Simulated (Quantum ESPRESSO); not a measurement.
BeTe is modelled in the hexagonal space group P6₃mc (No. 186), the wurtzite structure, Pearson symbol hP4. Cell: a = 3.9508 Å, b = 3.9508 Å, c = 6.5177 Å, α = 90.00°, β = 90.00°, γ = 120.00°. Be on 2b has 4 Te at 2.425–2.436 Å (tetrahedral). Te on 2b has 4 Be at 2.425–2.436 Å (tetrahedral). (Neighbours: up to the widest gap in distance over summed covalent radii, below 1.35, at either atom.)

Cell and atoms were relaxed with PBEsol from Materials Project entry mp-1183441, within its symmetry.

Task: What does PBE (pw.x of Quantum ESPRESSO, ONCV potentials, without SOC) give for the electronic structure near the Fermi level?

Result: The PBE gap is indirect, 2.19 eV, from Γ to M; the smallest direct gap is 2.80 eV. Without spin-orbit coupling, band edges of such heavy elements can be off by tenths of an eV.

This is not the ordinary phase of the substance; no match was found in the copy of COD used, and its stability was not checked.
